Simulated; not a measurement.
Given:

Cs2KInF6:
```cif
data_Cs8F24In4K4
_chemical_formula_sum 'K4 Cs8 In4 F24'
_space_group_name_H-M_alt 'Fm-3m'
_space_group_IT_number 225
_space_group_name_Hall '-F 4 2 3'
_cell_length_a 9.23712
_cell_length_b 9.23712
_cell_length_c 9.23712
_cell_angle_alpha 90.000
_cell_angle_beta 90.000
_cell_angle_gamma 90.000
loop_
_atom_site_label
_atom_site_type_symbol
_atom_site_symmetry_multiplicity
_atom_site_Wyckoff_symbol
_atom_site_fract_x
_atom_site_fract_y
_atom_site_fract_z
_atom_site_occupancy
K1 K 4 b 0.50000 0.50000 0.50000 1
Cs1 Cs 8 c 0.25000 0.25000 0.25000 1
In1 In 4 a 0.00000 0.00000 0.00000 1
F1 F 24 e 0.00000 0.00000 0.22571 1
```
(The calculation used a cell of 10 atoms; values per cell refer to that cell.)

This is the PBEsol-relaxed structure.

**Question.** All from DFT-PBEsol with PAW potentials, unless another level is named. Predict the electronic dielectric constant ε∞ (DFPT)?

**Answer.** 2.31.

**Question.** Give the Born charges (a third of the trace).

**Answer.** K +1.28, Cs +1.32, In +2.91, F -1.14 e.

**Question.** Give the Bader charges.

**Answer.** K +0.87, Cs +0.90, In +2.05, F -0.79 e.

The first step of the workflow began from a Materials Project structure, measured or hypothetical; the Crystallography Open Database copy checked does not list it. Whether it is the stable phase at ambient conditions was not checked. The cell was relaxed with PBEsol under the symmetry of its start; its stability against distortions is not shown here. Scalar-relativistic: spin–orbit coupling is off unless named, which matters more the heavier the elements.

Potentials: the later of the program's two PAW sets.
